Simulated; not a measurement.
Simulated powder pattern, Co Kα, λ = 1.79026 Å (kinematic, ideal powder, no thermal factors, no anomalous dispersion; the 30 strongest lines at most, above 1 %, up to 2θ = 90°):

| 2θ (°) | I/Imax (%) |
|---|---|
| 39.05 | 100 |
| 56.42 | 69 |
| 70.75 | 23 |
| 83.90 | 11 |

The pattern belongs to a structure relaxed with the unnamed program at the PBE level (PAW).

**Question.** Which compound is it?
(A) YN, rock salt
(B) ZrRu, rock salt
(C) Ru, hcp (Mg type)
(D) MgS, rock salt

**Answer.** B, ZrRu, rock salt

**Question.** Give the lattice parameters.

**Answer.** a = 5.356 Å.

Space group Fm-3m (rock salt). The start of the workflow was typed in or built on a structure type; neither database checked (COD, Materials Project) lists it. COD files the formula under space group No. 221, so this cell is another polymorph or a model. Whether it is the stable phase at ambient conditions was not checked. Symmetry was held in the PBE relaxation; its stability against distortions is not shown here. No spin polarisation was allowed.

Potentials: the earlier of the program's two PAW sets.
